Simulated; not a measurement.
# Property card for CdNi$_{3}$N

CdNi$_{3}$N:
```cif
data_CdNNi3
_chemical_formula_sum 'Cd1 Ni3 N1'
_space_group_name_H-M_alt 'Pm-3m'
_space_group_IT_number 221
_space_group_name_Hall '-P 4 2 3'
_cell_length_a 3.85637
_cell_length_b 3.85637
_cell_length_c 3.85637
_cell_angle_alpha 90.000
_cell_angle_beta 90.000
_cell_angle_gamma 90.000
loop_
_atom_site_label
_atom_site_type_symbol
_atom_site_symmetry_multiplicity
_atom_site_Wyckoff_symbol
_atom_site_fract_x
_atom_site_fract_y
_atom_site_fract_z
_atom_site_occupancy
Cd1 Cd 1 a 0.00000 0.00000 0.00000 1
Ni1 Ni 3 c 0.00000 0.50000 0.50000 1
N1 N 1 b 0.50000 0.50000 0.50000 1
```

Space group Pm-3m (No. 221), anti-perovskite; conventional cell a = b = c = 3.856 Å, α = β = γ = 90.00°.

Method: PBE in a plane-wave PAW code. The cell and atoms are relaxed at this level. Other levels are named where they apply.

Cell and energy:

- Volume per atom = 11.47 Å³
- Density = 8.76 g/cm³
- Formation energy from the elements (no fitted shifts) = -0.054 eV/atom

Electronic structure:

- Electronic character = metallic (no gap)
- Density of states at the Fermi level = 0.55 states/eV per atom (mean over ±0.08 eV)
- Gap with spin–orbit coupling = none (metallic)

Mechanics:

- Bulk modulus (Birch–Murnaghan fit): 183 GPa
- Pressure derivative B′: 4.8
- Elastic constants (relaxed ions, GPa): C11 = 286, C12 = 132, C44 = 58.8
- Mechanical stability: stable (all eigenvalues of C positive)
- Hill bulk and shear moduli: 183 and 65.5 GPa
- Young's modulus: 175 GPa
- Poisson's ratio: 0.34
- Debye temperature from the elastic constants: 405 K

Phonons:

* **Highest zone-centre frequency**: 60.6 meV
* **Zone-centre stability**: no imaginary mode at Γ

Charges:

- Bader charges: Cd +0.22, Ni +0.32, N -1.19 e

The workflow started from a Materials Project entry (that database holds measured and hypothetical structures alike); the Crystallography Open Database files this formula in space group No. 221, but the cells were not matched. Its standing as an ambient phase is unchecked. The cell was relaxed with PBE under the symmetry of its start. No spin polarisation was allowed. With an odd number of electrons in the cell and no spin polarisation, the count alone makes it a metal. As this level gives no gap, shear constants depend on the k-mesh and smearing (Fermi–Dirac, 0.1 eV here). As this level gives no gap, phonon frequencies hold no LO–TO term and depend on the k-mesh and smearing (Fermi–Dirac, 0.1 eV here). The references are the lowest solids computed at this level, not always the standard phases (solids in place of the gases). Scalar-relativistic: spin–orbit coupling is off unless named, which matters more the heavier the elements.

Potentials: the later of the program's two PAW sets.
